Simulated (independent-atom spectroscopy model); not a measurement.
Simulated ion backscattering from a thin film (Rutherford cross sections with L'Ecuyer screening, mean atomic weights, no energy loss or resonances); ideal resolution, and atoms about as light as the ion give no peak. Conditions: 2 MeV ⁴He ions, scattering angle 170°.

Q: Which composition gives this spectrum?

```
energy (keV)  relative intensity
        1714                16.9
        1741               100.0
        1816                37.3
```

In this model the signal per atom, relative to the largest, is 0.453 for the peak at 1714, 0.537 for the peak at 1741, 1.00 for the peak at 1816.

A. Ho₄InRh
B. HoInRh
C. Ho₂In₁₀Rh
D. HoIn₅Rh

A: D. Assignments: 1714 Rh, 1741 In, 1816 Ho. Intensity over signal per atom gives Rh 16.9/0.453 ≈ 37, In 100.0/0.537 ≈ 190, Ho 37.3/1.00 ≈ 37, in the ratio 1 : 5 : 1.
